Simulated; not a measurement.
Given:

SnC:
```xyz
4
Lattice="3.5533 0.0000 0.0000 -1.7767 3.0773 0.0000 0.0000 0.0000 5.8179" Properties=species:S:1:pos:R:3 pbc="T T T"
Sn     0.0000     2.0515     0.0015
C      1.7767     1.0258     0.7258
Sn     1.7767     1.0258     2.9104
C      0.0000     2.0515     3.6347
```

This is the PBEsol-relaxed structure. Cartesian axes are those of the cell as given.

Q: All from DFT-PBEsol with PAW potentials, unless another level is named. Give the Young's modulus.

A: 221 GPa.

Q: Give the highest zone-centre frequency (without LO–TO term).

A: 637 cm⁻¹.

Q: Give the piezoelectric stress constants (proper, relaxed ions, C/m²).

A: e15 = e24 = 0.19, e31 = e32 = 0.30, e33 = -0.45.

Space group P6_3mc (wurtzite). The start of the workflow was typed in or built on a structure type; neither database checked (COD, Materials Project) lists it. Whether it is the stable phase at ambient conditions was not checked. The cell was relaxed with PBEsol under the symmetry of its start; of distortions, only those at the zone centre were tested. Its formation energy is positive at this level, so the cell may be metastable or incomplete. Spin–orbit coupling is left out wherever it is not named.

Potentials: the earlier of the program's two PAW sets. The files were generated under PBE; for other functionals the program regenerates the frozen cores, and for LDA and PBEsol the local potential too.
